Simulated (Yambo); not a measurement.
Yambo run on MgO$_{2}$H$_{2}$ (space group P-3m1, No. 164). The wavefunctions are PBEsol (Quantum ESPRESSO, PseudoDojo norm-conserving, 84 Ry, without SOC) ones on a 6×6×4 mesh (12 occupied bands); a = b = 3.1553 Å, c = 4.5939 Å, α = β = 90.00°, γ = 120.00°.

Yambo input:

```
rim_cut
gw0
dyson
el_el_corr
HF_and_locXC
ppa
em1d
RandQpts= 1000000
RandGvec= 1 Ry
EXXRLvcs= 84 Ry
VXCRLvcs= 336 Ry
Chimod= "HARTREE"
% BndsRnXp
 2 | 51 |
%
NGsBlkXp= 8 Ry
% LongDrXp
 1.0 | 1.0 | 1.0 |
%
PPAPntXp= 27.2114 eV
% GbndRnge
 1 | 51 |
%
GTermKind= "BG"
DysSolver= "n"
ExtendOut
% QPkrange
 1 | 1 | 12 | 13 |
%
```

k points by index: 1 = Γ.

The o-*.qp file then holds:

```
#    K-point    Band    Eo [eV]    E [eV]    E-Eo [eV]    Vxc [eV]    Vnlxc [eV]    Sc|Eo [eV]    Sc|E [eV]    dSc/dw|Eo [eV]    Re(Z)    Im(Z)
#
    1    12    0.000000    -1.610181    -1.610181    -19.80094    -25.79235    4.006646    4.381230    -6.329868    0.811280    -0.001090
    1    13    4.390188    5.622835    1.232647    -11.79385    -7.225902    -3.143005    -3.335300    -4.244766    0.865057    -0.793209E-3
```
(The two width columns are left out.) Convergence of these settings isn't established.

Geometry relaxed with PBE+D3(BJ).
